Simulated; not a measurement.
Input file for the program:

Input:
```yaml
crystal:
  lattice:
    - [7.9568303466, 0.0, 0.0]
    - [-3.9784151733, 6.8908172137, 0.0]
    - [0.0, 0.0, 5.5331672634]
  atoms:
    - { symbol: Hf, position: [0.3333333333, 0.6666666667, 0.0] }
    - { symbol: Hf, position: [0.6666666667, 0.3333333333, 0.0] }
    - { symbol: Hf, position: [0.6666666667, 0.3333333333, 0.5] }
    - { symbol: Hf, position: [0.3333333333, 0.6666666667, 0.5] }
    - { symbol: Hf, position: [0.2527979263, 0.0, 0.25] }
    - { symbol: Hf, position: [0.7472020737, 0.0, 0.75] }
    - { symbol: Hf, position: [0.2527979263, 0.2527979263, 0.75] }
    - { symbol: Hf, position: [0.7472020737, 0.7472020737, 0.25] }
    - { symbol: Hf, position: [0.0, 0.2527979263, 0.25] }
    - { symbol: Hf, position: [0.0, 0.7472020737, 0.75] }
    - { symbol: Ge, position: [0.6107757128, 0.0, 0.25] }
    - { symbol: Ge, position: [0.3892242872, 0.0, 0.75] }
    - { symbol: Ge, position: [0.6107757128, 0.6107757128, 0.75] }
    - { symbol: Ge, position: [0.3892242872, 0.3892242872, 0.25] }
    - { symbol: Ge, position: [0.0, 0.6107757128, 0.25] }
    - { symbol: Ge, position: [0.0, 0.3892242872, 0.75] }
kpoints:
  mp_grid: { grid: [6, 6, 8] }
hamiltonian:
  xc: r2scan
  pseudopotentials: { kind: paw }
scf:
  occupations: { method: gaussian, width: 0.05 }
relax:
  f_tol: 0.01
  max_steps: 60
  cell: { stress_tol: 0.015 }
output: { eigenvalues: true }
```

Output (shortened):

```
Pseudopotential: Hf, paw, valence charge 26
Pseudopotential: Ge, paw, valence charge 14
Functional definition: r2SCAN
Crystal: 16 atoms, lattice volume = 303.378 Å³
Basis set: ecut = 500 eV, 7743 PW (Γ), exchange–correlation on 240×240×180 points (64 copies of the dense FFT grid, shifted against one another)
Bands: 207, of which v1, the nominal top of the filled ones, is band 172 counted from 1 (171 counted from 0)
Symmetry: 24 space group operations
Space group: P63/mcm (ITA 193), of the structure as read, at distance tolerance 6.7e-5 Å
k-points: 35 of 288
SCF 1 converged in 11 iterations: F = -183159.838067 eV  dr2 = 1.63e-8
relax step   1: F+E_penalty+E_count = -183159.83806736 eV  Δ(F+E_penalty+E_count) = +0.000e0 eV  max|allowed force component| = 3.097e-2 eV/Å  Δτ_max = 0.0000 Å  P = -0.015 GPa  Ω = 303.378 Å³  (11 SCF iters, dr2 threshold 1.00e-7 eV, accepted)
Crystal: 16 atoms, lattice volume = 302.744 Å³
Basis set: ecut = 500 eV, 7755 PW (Γ), exchange–correlation on 240×240×180 points (64 copies of the dense FFT grid, shifted against one another)
SCF 2 converged in 8 iterations: F = -183159.833866 eV  dr2 = 9.96e-8
relax step   2: F+E_penalty+E_count = -183159.83386568 eV  Δ(F+E_penalty+E_count) = +4.202e-3 eV  max|allowed force component| = 1.041e-1 eV/Å  Δτ_max = 0.0140 Å  P = +0.115 GPa  Ω = 302.744 Å³  energy of the carried Pulay correction = +1.210e-4 eV  (8 SCF …
Crystal: 16 atoms, lattice volume = 303.257 Å³
SCF 3 converged in 14 iterations: F = -183159.838814 eV  dr2 = 2.51e-12
relax step   3: F+E_penalty+E_count = -183159.83881375 eV  Δ(F+E_penalty+E_count) = -7.464e-4 eV  max|allowed force component| = 2.544e-3 eV/Å  Δτ_max = 0.0031 Å  P = -0.002 GPa  Ω = 303.257 Å³  energy of the carried Pulay correction = +2.315e-5 eV  (14 SCF iters, accepted)
Crystal: 16 atoms, lattice volume = 303.257 Å³
SCF 4 converged in 5 iterations: F = -183159.838784 eV  dr2 = 8.22e-12
relax step   4: F+E_penalty+E_count = -183159.83878374 eV  Δ(F+E_penalty+E_count) = +3.001e-5 eV  max|allowed force component| = 2.543e-3 eV/Å  Δτ_max = 0.0000 Å  P = -0.002 GPa  Ω = 303.257 Å³  stress off target by 3.88e-3 GPa  SCF on the basis re-selected …
SCF converged after 5 iterations
Stability not checked: this state was not tested for a lower state beside it, because too few of the mixer's solves of this state at the end of the SCF gave a …
Free energy (F): -183159.838784 eV
Harris-Foulkes:  -183159.838784 eV  (|F-HF|=0.00e0)
Internal energy: -183159.832917 eV  (E = F + TS)
E sigma→0 (E₀):  -183159.835851 eV
Entropy (-TS):   -0.005866 eV (-0.367 meV/atom)
Fermi energy:    18.928277 eV
--- Per-component energies (eV) ---
  E_band       = -107.917632
  E_kinetic    = 4922.644892
  E_local      = -63131.383541  (includes V_loc(G=0)·N_el)
  E_nonlocal   = -9966.822551
  E_hartree    = 29494.075574
  E_xc         = -3257.184085
  E_vxc        = -3354.475842  (∫ρ·V_xc dr)
  E_paw        = -81723.044113  (= ΣΔE_a)
  E_vpaw       = 12265.790841  (= ΣTr[D̂ρ^β])
  E_aug_tail   = 0.000093  (compensation charges beyond the density's cutoff)
  E_vtau       = 168.177277  (kinetic-family band-sum trace: ∫τ·v_τ [+ j·A + Jᵃ·Aᵃ] dr)
  E_ewald      = -59494.819810
  E_core_change = -3.299376  (= ΣΔE_core)
  E_smearing   = -0.005866  (= −TS)
  E_closure    = 0.000000  (closes the sum)
  Σ components = -183159.838784   (vs F -183159.838784, Δ=0.00e0)
--- Forces (eV/Å), atoms counted from 1 ---
  atom   1  Hf     0.00000000     0.00000000     0.00000000
  atom   2  Hf     0.00000000     0.00000000     0.00000000
  atom   3  Hf     0.00000000     0.00000000     0.00000000
  atom   4  Hf     0.00000000     0.00000000     0.00000000
  atom   5  Hf     0.00035756     0.00000000     0.00000000
  atom   6  Hf    -0.00035756     0.00000000     0.00000000
  atom   7  Hf     0.00017878     0.00030966     0.00000000
  atom   8  Hf    -0.00017878    -0.00030966     0.00000000
  atom   9  Hf    -0.00017878     0.00030966     0.00000000
  atom  10  Hf     0.00017878    -0.00030966     0.00000000
  atom  11  Ge     0.00254332     0.00000000     0.00000000
  atom  12  Ge    -0.00254332     0.00000000     0.00000000
  atom  13  Ge     0.00127166     0.00220258     0.00000000
  atom  14  Ge    -0.00127166    -0.00220258     0.00000000
  atom  15  Ge    -0.00127166     0.00220258     0.00000000
  atom  16  Ge     0.00127166    -0.00220258     0.00000000
  max |Σ_I F_I| component: 9.11e-18 eV/Å
--- Stress (GPa, compression-positive) ---
       -0.001358       0.000000       0.000000
        0.000000      -0.001358       0.000000
        0.000000       0.000000      -0.003877
  P = ⅓ Tr σ = -0.0022 GPa (-0.022 kbar)
--- Band table (eV; the first three rows and the last of 35) ---
  k-point 0: bands = ["-45.0914", "-45.0825", "-45.0825", "-45.0753", "-45.0747", "-45.0747", "-44.3648", "-44.3647", "-44.2449", "-44.2448", "-13.2552", "-13.2551", "-13.2142", "-13.2099", "-13.1809", "-13.1809", "-13.1447", "-13.1447", "-13.1180", …
  k-point 1: bands = ["-45.0908", "-45.0822", "-45.0822", "-45.0759", "-45.0750", "-45.0750", "-44.3603", "-44.3602", "-44.2495", "-44.2494", "-13.2575", "-13.2174", "-13.2097", "-13.2000", "-13.2000", "-13.1710", "-13.1305", "-13.1305", "-13.1207", …
  k-point 2: bands = ["-45.0891", "-45.0814", "-45.0814", "-45.0777", "-45.0759", "-45.0759", "-44.3474", "-44.3474", "-44.2627", "-44.2626", "-13.2447", "-13.2196", "-13.2196", "-13.2097", "-13.1643", "-13.1613", "-13.1613", "-13.0921", "-13.0921", …
  k-point 34: bands = ["-45.0832", "-45.0832", "-45.0787", "-45.0787", "-45.0787", "-45.0787", "-44.3052", "-44.3052", "-44.3052", "-44.3052", "-13.2197", "-13.2197", "-13.1971", "-13.1971", "-13.1971", "-13.1971", "-13.1061", "-13.1061", "-13.0815", …
--- Relaxed structure (3 steps of the walk, 2 accepted, 1 SCFs on fresh bases) ---
  F+E_penalty+E_count = -183159.83878374 eV   max|allowed force component| = 2.543e-3 eV/Å   (the final SCF, on the basis selected at the relaxed cell)
  cell:  # Å, volume = 303.2570 Å³
    - [7.9601081812405265, 0.0, 0.0]
    - [-3.9800540906202633, 6.89365590182664, 0.0]
    - [0.0, 0.0, 5.526399268169226]
  atoms:
    - { symbol: Hf, position: [0.33333333333333337, 0.6666666666666669, 0.0] }
    - { symbol: Hf, position: [0.6666666666666667, 0.3333333333333333, 0.0] }
    - { symbol: Hf, position: [0.6666666666666667, 0.3333333333333333, 0.49999999999999994] }
    - { symbol: Hf, position: [0.33333333333333337, 0.6666666666666669, 0.49999999999999994] }
    - { symbol: Hf, position: [0.2524127253793859, 0.0, 0.24999999999999997] }
    - { symbol: Hf, position: [0.7475872746206141, 0.0, 0.75] }
    - { symbol: Hf, position: [0.2524127253793859, 0.2524127253793859, 0.75] }
    - { symbol: Hf, position: [0.7475872746206143, 0.7475872746206143, 0.24999999999999997] }
    - { symbol: Hf, position: [0.0, 0.2524127253793859, 0.24999999999999997] }
    - { symbol: Hf, position: [5.551115123125783e-17, 0.7475872746206143, 0.75] }
    - { symbol: Ge, position: [0.6108578852242507, 0.0, 0.24999999999999997] }
    - { symbol: Ge, position: [0.3891421147757494, 0.0, 0.75] }
    - { symbol: Ge, position: [0.6108578852242507, 0.6108578852242507, 0.75] }
    - { symbol: Ge, position: [0.38914211477574934, 0.38914211477574934, 0.24999999999999997] }
    - { symbol: Ge, position: [0.0, 0.6108578852242507, 0.24999999999999997] }
    - { symbol: Ge, position: [-2.7755575615628914e-17, 0.38914211477574934, 0.75] }
```

Cost: around 12 core-minutes (rough) on shared cores.

Space group P6_3/mcm. The workflow started from a Materials Project entry (that database holds measured and hypothetical structures alike); the Crystallography Open Database copy checked does not list it. Whether it is the stable phase at ambient conditions was not checked. The r²SCAN relaxation kept the symmetry of its start; whether a distortion lowers the energy is not shown. No spin polarisation was allowed. Scalar-relativistic: spin–orbit coupling is off unless named, which matters more the heavier the elements.

Potentials: the later of the program's two PAW sets.

The program is a plane-wave DFT code.
